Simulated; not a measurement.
Given:

TiH2 (space group I4/mmm)

```xyz
3
Lattice="-1.5993 1.5993 2.1089 1.5993 -1.5993 2.1089 1.5993 1.5993 -2.1089" Properties=species:S:1:pos:R:3 pbc="T T T"
Ti     0.0000     0.0000     0.0000
H      1.5993     0.0000     1.0544
H      0.0000     1.5993     1.0544
```

This relaxed cell (volume V₀) is scaled evenly in all directions, its shape held. Symmetry pins the atoms to their sites.

Computed with PBE (plane waves to 420 eV, PAW, scalar-relativistic). k mesh 20×20×20 (Γ-centred), Fermi-Dirac smearing 0.05 eV. Energies are smeared free energies. Stress and pressure are positive under compression. With the shape held, the modulus is that of even scaling; a crystal free to change shape is softer. This is one of several known forms of TiH2; the measured ambient cells at hand have space group No. 225. TiH2 is run without spin polarisation. TiH2 was relaxed with its symmetry unable to fall. The zero of ΔE is the relaxed starting cell.

The scan covers V/V₀ from 0.840 to 1.160 in 11 points.

Question: What is ΔE at V/V₀ = 0.840?

Answer: 108 meV/atom.

Question: What is ΔE at V/V₀ = 1.160?

Answer: 63 meV/atom.

Question: What pressure does the cell carry at V/V₀ = 0.840?

Answer: 34.6 GPa.

(A scan under strain: stresses follow from slopes of the energy per volume, elastic moduli from its curvatures.)
